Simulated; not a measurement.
As:
```yaml
crystal:
  lattice:
    - [4.54639, 0.00000, 0.00000]
    - [-2.27320, 3.93729, 0.00000]
    - [0.00000, 0.00000, 5.65154]
  atoms:
    - { symbol: As, position: [0.33333, 0.66667, 0.03189] }
    - { symbol: As, position: [0.66667, 0.33333, 0.53189] }
    - { symbol: As, position: [0.66667, 0.33333, 0.96811] }
    - { symbol: As, position: [0.33333, 0.66667, 0.46811] }
```

Relaxed with PBEsol. Special points in fractions of this cell's reciprocal vectors: Γ (0.000, 0.000, 0.000); M (0.500, 0.000, 0.000); K (0.333, 0.333, 0.000); A (0.000, 0.000, 0.500); L (0.500, 0.000, 0.500); H (0.333, 0.333, 0.500).

**Question.** List the band energies nearest the Fermi level at these points for plane-wave PAW PBEsol.

**Answer.** In eV from the Fermi level; about four levels below and three above (degenerate sets whole), none deeper than 8.9 eV; points with the same levels are listed once.

```csv
k,below,above
Γ,-2.21 -2.21 -0.39 -0.39,2.36 2.36 3.52
M,-4.38 -3.02 -2.99 -0.64,1.93 2.04 4.37
K,-5.02 -5.02 -3.72 -0.30 -0.30,1.69 1.96 1.96
A,-3.59 -3.59 -3.59 -3.59 -2.55 -2.55,0.77 0.77 0.77 0.77
L,-3.01 -3.01 -1.59 -1.59,0.59 0.59 3.24 3.24
H,-2.33 -2.33 -0.27 -0.27,0.83 0.83 1.30 1.30
```

Space group P6_3/mmc. The cell is a constructed one: a structure type filled with these elements; neither database checked (COD, Materials Project) lists it. It is not the phase usual at ambient conditions (space group No. 166). Symmetry was held in the PBEsol relaxation. At this level the phase is mechanically unstable. Scalar-relativistic: spin–orbit coupling is off unless named, which matters more the heavier the elements.

Potentials: the earlier of the program's two PAW sets. The files were generated under PBE; for other functionals the program regenerates the frozen cores, and for LDA and PBEsol the local potential too.
